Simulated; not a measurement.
# Two states of MnS

```xyz
4
Lattice="2.5933 2.5933 0.0000 -2.5933 2.5933 0.0000 0.0000 0.0000 5.1867" Properties=species:S:1:pos:R:3 pbc="T T T"
Mn    0.0000    0.0000    0.0000
Mn    0.0000    2.5933    2.5933
S     0.0000    0.0000    2.5933
S     0.0000    2.5933    0.0000
```

Level: r2SCAN; 500 eV; 6×6×5 Γ-centred mesh; fermi-dirac occupations (width 0.1 eV); the program, fixed geometry.

State A: Mn1 up, Mn2 down (collinear spin). State B: Mn1 up, Mn2 up (collinear spin).

Compare the two self-consistent states.

State A is lower by 14.7 meV an atom at zero smearing; in free energy at this smearing B lies +13.2 meV an atom from A.

```tsv
state	free energy (meV/atom)	largest moment in a small sphere (μB)	net moment (μB/cell)	gap on mesh (eV)	pressure (GPa)	largest force (eV/Å)
A	0.0	4.40	0.00	0.38	0.7	0.00
B	13.2	4.42	9.90	metal	1.2	0.00
```

Origin: a known structure type with other elements, at an estimated volume, so it need not be a known compound. Caveats: semilocal functionals often miss the gap of such magnets.

Cost: of two timed runs behind this (inputs of 4 atoms), the shorter took 65 s of wall time and the longer 81 s, on one thread of Arm Neoverse V1. The hosts were shared with other jobs. The program was a development build.
